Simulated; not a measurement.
In the unnamed program at the PBE+D3(BJ) level (PAW), SnSe in the orthorhombic phase (Cmcm; Sn on 4c, Se on 4c) relaxes to a = 3.969 Å, b = 11.117 Å, c = 6.217 Å. Against the elements it lies at -0.32 eV/atom, with no fitted shifts.

It is gapped at this level: 0.37 eV (indirect). HSE06 on the same cell gives 0.82 eV. Gap from PBE+D3(BJ) with spin–orbit coupling: 0.36 eV. Electrons at the band edge weigh 0.29, 0.34, 1.4 mₑ (principal values). The hole mass is 0.31, 0.48, 2.1 mₑ (principal values).

Without the LO–TO term the highest mode at Γ lies at 23.0 meV. Bader charges are Sn +0.83, Se -0.83 e.

This is a known high-temperature phase of the composition, computed here at zero pressure and temperature. Symmetry was held in the PBE+D3(BJ) relaxation. At this level the phase is dynamically unstable (imaginary phonons). The references are the lowest solids computed at this level, not always the standard phases. Scalar-relativistic: spin–orbit coupling is off unless named, which matters more the heavier the elements.

Potentials: the later of the program's two PAW sets.
